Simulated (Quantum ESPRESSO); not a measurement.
Field gradients of BPO4 from a PBE PAW density (pw.x of a modified build of Quantum ESPRESSO, JTH datasets) with the all-electron reconstruction of Petrilli and co-workers. The input of pw.x:

```
&CONTROL
  calculation = 'scf'
  prefix = 'x'
  pseudo_dir = './pseudo'
  outdir = './out'
  tprnfor = .true.
/
&SYSTEM
  ibrav = 0
  nat = 6
  ntyp = 3
  ecutwfc = 45
  ecutrho = 180
  occupations = 'fixed'
  nbnd = 20
/
&ELECTRONS
  conv_thr = 1e-11
/
ATOMIC_SPECIES
B 10.810 B.GGA_PBE-JTH.UPF
P 30.974 P.GGA_PBE-JTH.UPF
O 15.999 O.GGA_PBE-JTH.UPF
CELL_PARAMETERS angstrom
   -2.150200800000     2.150200800000     3.393336000000
    2.150200800000    -2.150200800000     3.393336000000
    2.150200800000     2.150200800000    -3.393336000000
ATOMIC_POSITIONS crystal
B      0.250000000000     0.750000000000     0.500000000000
P      0.000000000000     0.000000000000     0.000000000000
O      0.273292526600     0.386830123400     0.405820190500
O      0.613169876600     0.018990067100     0.886462403200
O      0.981009932900     0.867472336100     0.594179809500
O      0.132527663900     0.726707473400     0.113537596800
K_POINTS automatic
7 7 7 0 0 0
```
The cell was made here from a computed Materials Project entry: strained by +2 % along the unique axis and by -1 % across it, atoms relaxed (PBE without dispersion, pw.x of Quantum ESPRESSO, symmetry kept). The parent is BPO4 in I-4; whether this form has been observed was not checked. Stability against distortions was not tested.

Vzz is the sum of three terms, each taken along its main axis: the smooth valence density, the ions (nucleus and frozen core) with the augmentation charges of all other spheres, and the all-electron minus smooth density in the atom's own sphere. The split hangs on the datasets.  Cores are frozen. Against all-electron runs on small test molecules, this scheme's |Vzz| missed by −2 to +6 % on O. P had no test against all-electron runs.

```json
[
 {"site": "P (atom 2)", "smooth valence density": "0.017", "ions and other spheres": "-0.026", "own sphere": "(withheld)", "Vzz (a.u.)": "(withheld)"},
 {"site": "O (atoms 3, 4, 5, 6)", "smooth valence density": "-0.363", "ions and other spheres": "0.681", "own sphere": "(withheld)", "Vzz (a.u.)": "(withheld)"}
]
```

**Question.** Complete the blanks.

**Answer.** 
- P (atom 2), own sphere: -0.069
- P (atom 2), Vzz (a.u.): -0.078
- O (atoms 3, 4, 5, 6), own sphere: 0.958
- O (atoms 3, 4, 5, 6), Vzz (a.u.): 1.277
